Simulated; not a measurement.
Input:

Input:
```yaml
crystal:
  lattice:
    - [2.6920253714, 0.0, 0.0]
    - [-1.3460126857, 2.3313623593, 0.0]
    - [0.0, 0.0, 4.2457672191]
  atoms:
    - { symbol: Ru, position: [0.3333333333, 0.6666666667, 0.75] }
    - { symbol: Ru, position: [0.6666666667, 0.3333333333, 0.25] }
kpoints:
  mp_grid: { grid: [17, 17, 10] }
basis: { xc_grid: 2 }
hamiltonian:
  xc: pbesol
  pseudopotentials: { kind: paw }
scf:
  occupations: { method: gaussian, width: 0.1 }
relax:
  f_tol: 0.002
  max_steps: 60
  cell: { stress_tol: 0.015 }
output: { eigenvalues: true }
```

Output (shortened):

```
Pseudopotential: Ru, paw, valence charge 16
Functional definition: PBEsol
Crystal: 2 atoms, lattice volume = 26.647 Å³
Basis set: ecut = 420 eV, 537 PW (Γ), exchange–correlation on 36×36×60 points (8 copies of the dense FFT grid, shifted against one another)
Bands: 20, of which v1, the nominal top of the filled ones, is band 16 counted from 1 (15 counted from 0)
Symmetry: 24 space group operations
Space group: P63/mmc (ITA 194), of the structure as read, at distance tolerance 3.0e-5 Å
k-points: 198 of 2890
SCF iter   1: F=—  HF=-11633.011297 eV  |F-HF|=—  |Δ(HF+E_count)|=         —  Δρ=1.11e-2  dr2=2.07e-2  ethr=1.77e-3  ⟨swp⟩=5.0  Hψ=15355  notcnv=0
preconditioner: auto → none
SCF iter   2: F=—  HF=-11633.007970 eV  |F-HF|=—  |Δ(HF+E_count)|=   3.33e-3  Δρ=5.73e-3  dr2=5.24e-3  ethr=6.48e-5  ⟨swp⟩=2.7  Hψ=7223  notcnv=0
SCF iter   3: F=—  HF=-11633.006960 eV  |F-HF|=—  |Δ(HF+E_count)|=   1.01e-3  Δρ=3.77e-4  dr2=1.14e-5  ethr=1.64e-5  ⟨swp⟩=2.0  Hψ=5539  notcnv=0
SCF iter   4: F=—  HF=-11633.006956 eV  |F-HF|=—  |Δ(HF+E_count)|=   3.84e-6  Δρ=8.13e-5  dr2=1.12e-6  ethr=3.58e-8  ⟨swp⟩=2.0  Hψ=7119  notcnv=0
iter 5 did not close the SCF: its close was put off for the readings that it lacked (scf_convergence_deferred on its scf_iter line)
SCF iter   5: F=-11633.006956 eV  HF=-11633.006956 eV  |F-HF|=1.43e-8  |Δ(HF+E_count)|=   2.68e-7  Δρ=1.51e-5  dr2=2.76e-8  ethr=3.51e-9  ⟨swp⟩=2.0  Hψ=6515  notcnv=0
SCF iter   6: F=-11633.006956 eV  HF=-11633.006956 eV  |F-HF|=1.48e-9  |Δ(HF+E_count)|=   5.93e-9  Δρ=3.77e-6  dr2=2.27e-9  ethr=8.62e-11  ⟨swp⟩=3.0  Hψ=14683  notcnv=0
SCF 1 converged in 6 iterations: F = -11633.006956 eV  dr2 = 2.27e-9
relax step   1: F+E_penalty+E_count = -11633.00695559 eV  Δ(F+E_penalty+E_count) = +0.000e0 eV  max|allowed force component| = 3.701e-17 eV/Å  Δτ_max = 0.0000 Å  P = +0.009 GPa  Ω = 26.647 Å³  (6 SCF iters, dr2 threshold 1.00e-7 eV, accepted)
Crystal: 2 atoms, lattice volume = 26.641 Å³
iter 1 solved again at ethr=5.88e-8 eV; its pass at ethr=3.10e-3 eV (dr2=1.88e-5 eV) is discarded
SCF iter   1: F=—  HF=-11633.007038 eV  |F-HF|=—  |Δ(HF+E_count)|=         —  Δρ=2.27e-4  dr2=5.50e-6  ethr=5.88e-8  ⟨swp⟩=3.4  Hψ=22189  notcnv=0
preconditioner: auto → none
SCF iter   2: F=—  HF=-11633.007009 eV  |F-HF|=—  |Δ(HF+E_count)|=   2.85e-5  Δρ=1.03e-4  dr2=9.77e-7  ethr=1.72e-8  ⟨swp⟩=1.3  Hψ=4598  notcnv=0
iter 3 did not close the SCF: its close was put off for the readings that it lacked (scf_convergence_deferred on its scf_iter line)
SCF iter   3: F=-11633.007009 eV  HF=-11633.007009 eV  |F-HF|=1.59e-8  |Δ(HF+E_count)|=   9.70e-8  Δρ=1.31e-5  dr2=2.67e-8  ethr=3.05e-9  ⟨swp⟩=2.0  Hψ=6092  notcnv=0
iter 4 did not close the SCF: its close was put off for the readings that it lacked (scf_convergence_deferred on its scf_iter line)
SCF iter   4: F=-11633.007009 eV  HF=-11633.007009 eV  |F-HF|=1.09e-10  |Δ(HF+E_count)|=   4.97e-9  Δρ=3.40e-6  dr2=6.02e-10  ethr=8.33e-11  ⟨swp⟩=2.9  Hψ=7189  notcnv=0
iter 5 did not close the SCF: its close was put off for the readings that it lacked (scf_convergence_deferred on its scf_iter line)
SCF iter   5: F=-11633.007009 eV  HF=-11633.007009 eV  |F-HF|=0.00e0  |Δ(HF+E_count)|=  1.46e-10  Δρ=2.14e-7  dr2=4.47e-12  ethr=1.88e-12  ⟨swp⟩=2.1  Hψ=5968  notcnv=0
SCF iter   6: F=-11633.007009 eV  HF=-11633.007009 eV  |F-HF|=5.46e-12  |Δ(HF+E_count)|=  3.64e-12  Δρ=3.92e-8  dr2=1.10e-13  ethr=1.00e-12  ⟨swp⟩=1.0  Hψ=8712  notcnv=0
SCF 2 converged in 6 iterations: F = -11633.007009 eV  dr2 = 1.10e-13
relax step   2: F+E_penalty+E_count = -11633.00700933 eV  Δ(F+E_penalty+E_count) = -5.374e-5 eV  max|allowed force component| = 2.544e-17 eV/Å  Δτ_max = 0.0000 Å  P = +0.042 GPa  Ω = 26.641 Å³  energy of the carried Pulay correction = +7.402e-7 eV  (6 SCF …
Crystal: 2 atoms, lattice volume = 26.646 Å³
iter 1 solved again at ethr=8.37e-9 eV; its pass at ethr=3.10e-3 eV (dr2=2.68e-6 eV) is discarded
SCF iter   1: F=—  HF=-11633.007065 eV  |F-HF|=—  |Δ(HF+E_count)|=         —  Δρ=8.58e-5  dr2=8.09e-7  ethr=8.37e-9  ⟨swp⟩=3.2  Hψ=21402  notcnv=0
preconditioner: auto → none
iter 2 did not close the SCF: its close was put off for the readings that it lacked (scf_convergence_deferred on its scf_iter line)
SCF iter   2: F=-11633.007037 eV  HF=-11633.007037 eV  |F-HF|=2.14e-8  |Δ(HF+E_count)|=   2.75e-5  Δρ=3.84e-5  dr2=1.39e-7  ethr=2.53e-9  ⟨swp⟩=1.5  Hψ=4548  notcnv=0
iter 3 did not close the SCF: its close was put off for the readings that it lacked (scf_convergence_deferred on its scf_iter line)
SCF iter   3: F=-11633.007037 eV  HF=-11633.007037 eV  |F-HF|=2.91e-9  |Δ(HF+E_count)|=   1.42e-8  Δρ=5.41e-6  dr2=4.75e-9  ethr=4.33e-10  ⟨swp⟩=2.0  Hψ=6203  notcnv=0
iter 4 did not close the SCF: its close was put off for the readings that it lacked (scf_convergence_deferred on its scf_iter line)
SCF iter   4: F=-11633.007037 eV  HF=-11633.007037 eV  |F-HF|=2.18e-11  |Δ(HF+E_count)|=   1.03e-9  Δρ=1.31e-6  dr2=8.82e-11  ethr=1.48e-11  ⟨swp⟩=2.7  Hψ=7208  notcnv=0
iter 5 did not close the SCF: its close was put off for the readings that it lacked (scf_convergence_deferred on its scf_iter line)
SCF iter   5: F=-11633.007037 eV  HF=-11633.007037 eV  |F-HF|=0.00e0  |Δ(HF+E_count)|=  2.55e-11  Δρ=6.49e-8  dr2=3.63e-13  ethr=1.00e-12  ⟨swp⟩=1.1  Hψ=3980  notcnv=0
SCF iter   6: F=-11633.007037 eV  HF=-11633.007037 eV  |F-HF|=3.64e-12  |Δ(HF+E_count)|=  3.64e-12  Δρ=1.26e-8  dr2=1.13e-14  ethr=1.00e-12  ⟨swp⟩=1.0  Hψ=8712  notcnv=0
SCF 3 converged in 6 iterations: F = -11633.007037 eV  dr2 = 1.13e-14
relax step   3: F+E_penalty+E_count = -11633.00703711 eV  Δ(F+E_penalty+E_count) = -2.778e-5 eV  max|allowed force component| = 8.789e-17 eV/Å  Δτ_max = 0.0000 Å  P = -0.007 GPa  Ω = 26.646 Å³  energy of the carried Pulay correction = -3.124e-7 eV  (6 SCF …
Crystal: 2 atoms, lattice volume = 26.646 Å³
iter 1 solved again at ethr=1.27e-8 eV; its pass at ethr=3.10e-3 eV (dr2=4.08e-6 eV) is discarded
SCF iter   1: F=—  HF=-11633.007064 eV  |F-HF|=—  |Δ(HF+E_count)|=         —  Δρ=3.15e-6  dr2=4.12e-10  ethr=1.27e-8  ⟨swp⟩=3.0  Hψ=27891  notcnv=0
preconditioner: auto → none
SCF iter   2: F=—  HF=-11633.007036 eV  |F-HF|=—  |Δ(HF+E_count)|=   2.74e-5  Δρ=1.16e-6  dr2=6.73e-11  ethr=1.29e-12  ⟨swp⟩=3.0  Hψ=10285  notcnv=0
SCF iter   3: F=—  HF=-11633.007036 eV  |F-HF|=—  |Δ(HF+E_count)|=  1.64e-11  Δρ=3.87e-7  dr2=6.57e-12  ethr=1.00e-12  ⟨swp⟩=1.0  Hψ=3960  notcnv=0
iter 4 did not close the SCF: its close was put off for the readings that it lacked (scf_convergence_deferred on its scf_iter line)
SCF iter   4: F=-11633.007036 eV  HF=-11633.007036 eV  |F-HF|=3.64e-12  |Δ(HF+E_count)|=  1.09e-11  Δρ=1.28e-7  dr2=5.22e-13  ethr=1.00e-12  ⟨swp⟩=1.0  Hψ=3960  notcnv=0
iter 5 did not close the SCF: its close was put off for the readings that it lacked (scf_convergence_deferred on its scf_iter line)
SCF iter   5: F=-11633.007036 eV  HF=-11633.007036 eV  |F-HF|=0.00e0  |Δ(HF+E_count)|=  3.64e-12  Δρ=1.42e-8  dr2=3.61e-14  ethr=1.00e-12  ⟨swp⟩=1.0  Hψ=3960  notcnv=0
iter 6 did not close the SCF: its close was put off for the readings that it lacked (scf_convergence_deferred on its scf_iter line)
SCF iter   6: F=-11633.007036 eV  HF=-11633.007036 eV  |F-HF|=0.00e0  |Δ(HF+E_count)|=  3.64e-12  Δρ=2.55e-9  dr2=5.27e-16  ethr=1.00e-12  ⟨swp⟩=1.0  Hψ=3960  notcnv=0
iter 7 did not close the SCF: its close was put off for the readings that it lacked (scf_convergence_deferred on its scf_iter line)
SCF iter   7: F=-11633.007036 eV  HF=-11633.007036 eV  |F-HF|=3.64e-12  |Δ(HF+E_count)|=  3.64e-12  Δρ=8.88e-10  dr2=1.05e-16  ethr=1.00e-12  ⟨swp⟩=1.0  Hψ=3960  notcnv=0
SCF iter   8: F=-11633.007036 eV  HF=-11633.007036 eV  |F-HF|=3.64e-12  |Δ(HF+E_count)|=  3.64e-12  Δρ=3.04e-10  dr2=1.19e-17  ethr=1.00e-12  ⟨swp⟩=2.0  Hψ=11194  notcnv=0
SCF 4 converged in 8 iterations: F = -11633.007036 eV  dr2 = 1.19e-17
relax step   4: F+E_penalty+E_count = -11633.00703629 eV  Δ(F+E_penalty+E_count) = +8.265e-7 eV  max|allowed force component| = 7.401e-17 eV/Å  Δτ_max = 0.0000 Å  P = -0.007 GPa  Ω = 26.646 Å³  stress off target by 6.61e-3 GPa  SCF on the basis re-selected at …
basis re-selected at this cell: Δ(F+E_penalty+E_count) = +8.265e-7 eV, ΔP = +0.000 GPa vs the last step
the relaxation is at rest under the 24 symmetry operations that the run kept from its start: a minimum is not shown …
SCF converged after 8 iterations
Stability not checked: this state was not tested for a lower state beside it, because too few of the mixer's solves of this state at the end of the SCF gave a …
Free energy (F): -11633.007036 eV
Harris-Foulkes:  -11633.007036 eV  (|F-HF|=3.64e-12)
Internal energy: -11632.995829 eV  (E = F + TS)
E sigma→0 (E₀):  -11633.001432 eV
Entropy (-TS):   -0.011208 eV (-5.604 meV/atom)
Fermi energy:    23.945422 eV
--- Per-component energies (eV) ---
  E_band       = -94.516508
  E_kinetic    = 1029.421646
  E_local      = -2476.657697  (includes V_loc(G=0)·N_el)
  E_nonlocal   = 689.290120
  E_hartree    = 793.180925
  E_xc         = -379.656786
  E_vxc        = -478.307394  (∫ρ·V_xc dr)
  E_paw        = -6798.759726  (= ΣΔE_a)
  E_vpaw       = -444.624593  (= ΣTr[D̂ρ^β])
  E_aug_tail   = -0.000439  (compensation charges beyond the density's cutoff)
  E_ewald      = -4490.320463
  E_core_change = 0.506592  (= ΣΔE_core)
  E_smearing   = -0.011208  (= −TS)
  E_closure    =  0.000000  (closes the sum)
  Σ components = -11633.007036   (vs F -11633.007036, Δ=0.00e0)
  [band-id]    e_kinetic+e_local+e_nonlocal+2·e_hartree+e_vxc+e_vpaw+e_augmentation_tail = -94.516508   (vs E_band -94.516508, Δ=-7.88e-8)
--- Forces (eV/Å), atoms counted from 1 ---
  atom   1  Ru     0.00000000     0.00000000     0.00000000
  atom   2  Ru     0.00000000     0.00000000     0.00000000
  max |Σ_I F_I| component: 2.78e-17 eV/Å
--- Stress (GPa, compression-positive) ---
       -0.006613       0.000000       0.000000
        0.000000      -0.006613       0.000000
        0.000000       0.000000      -0.006615
  P = ⅓ Tr σ = -0.0066 GPa (-0.066 kbar)
--- Band table (eV; the first three rows and the last of 198) ---
  k-point 0: bands = ["-49.1845", "-48.9597", "-19.7298", "-18.7335", "-18.7335", "-18.5504", "-18.5504", "-18.4985", "15.7545", "17.5303", "21.2340", "21.2340", "21.4381", "21.9454", "21.9454", "22.4811", "22.4811", "25.1532", "25.1532", "25.2020"]
  k-point 1: bands = ["-49.1791", "-48.9653", "-19.7011", "-18.7290", "-18.7290", "-18.5549", "-18.5549", "-18.5302", "15.8695", "17.5696", "21.1624", "21.1624", "21.3795", "21.8756", "21.8756", "22.6447", "22.6447", "24.8199", "25.1619", "25.1619"]
  k-point 2: bands = ["-49.1634", "-48.9815", "-19.6174", "-18.7161", "-18.7161", "-18.6218", "-18.5680", "-18.5680", "16.2009", "17.6752", "21.0366", "21.0366", "21.2236", "21.6939", "21.6939", "23.0372", "23.0372", "23.8884", "25.1559", "25.1559"]
  k-point 197: bands = ["-48.9436", "-48.9436", "-19.4817", "-19.4817", "-19.1802", "-19.1802", "-18.7122", "-18.7122", "18.9870", "18.9870", "19.7473", "19.7473", "21.1140", "21.1140", "22.7298", "22.7298", "25.2192", "25.2192", "32.1617", "32.1617"]
--- Relaxed structure (3 steps of the walk, 3 accepted, 1 SCFs on fresh bases) ---
  F+E_penalty+E_count = -11633.00703629 eV   max|allowed force component| = 7.401e-17 eV/Å   (the final SCF, on the basis selected at the relaxed cell)
  cell:  # Å, volume = 26.6458 Å³
    - [2.690405312721328, 0.0, 0.0]
    - [-1.345202656360664, 2.329959347293287, 0.0]
    - [0.0, 0.0, 4.250728544506689]
  atoms:
    - { symbol: Ru, position: [0.3333333333333333, 0.6666666666666666, 0.7500000000000002] }
    - { symbol: Ru, position: [0.6666666666666666, 0.3333333333333333, 0.25000000000000006] }
```

Cost: very roughly 23 core-seconds on shared cores.

Space group P6_3/mmc (hcp (Mg type)). The cell was relaxed with PBEsol under the symmetry of its start. The run is not spin-polarised. Spin–orbit coupling is left out wherever it is not named.

Potentials: the later of the program's two PAW sets.

The program is a plane-wave DFT code.
